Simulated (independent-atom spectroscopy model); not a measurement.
# La: electron backscattering and penetration

Material: La, density 6.15 g/cm³ (nominal value). Simulated by single-scattering Monte Carlo in a thick homogeneous target (6000 tracks per energy, so values carry statistical noise): Dirac partial-wave elastic cross sections of free atoms and continuous slowing down by the Joy-Luo formula, without straggling or secondary electrons. Tracks are followed down to 3 % of the beam energy or 100 eV, whichever is larger.

Beam tilt 60° from the normal.

| beam (keV) | backscatter coefficient | mean exit energy / beam energy | depth holding 99 % of tracks (nm) | median deposition depth (nm) | radius holding 90 % of exits (nm) |
| --- | --- | --- | --- | --- | --- |
| 2 | 0.56 | 0.76 | 49 | 10 | 26 |
| 5 | 0.58 | 0.78 | 170 | 41 | 97 |
| 25 | 0.60 | 0.83 | 2000 | 550 | 1100 |

Run: 1.1 s of CPU time on 1 thread of Intel(R) Xeon(R) Processor @ 2.60GHz (shared host), peak memory 0.87 GiB.
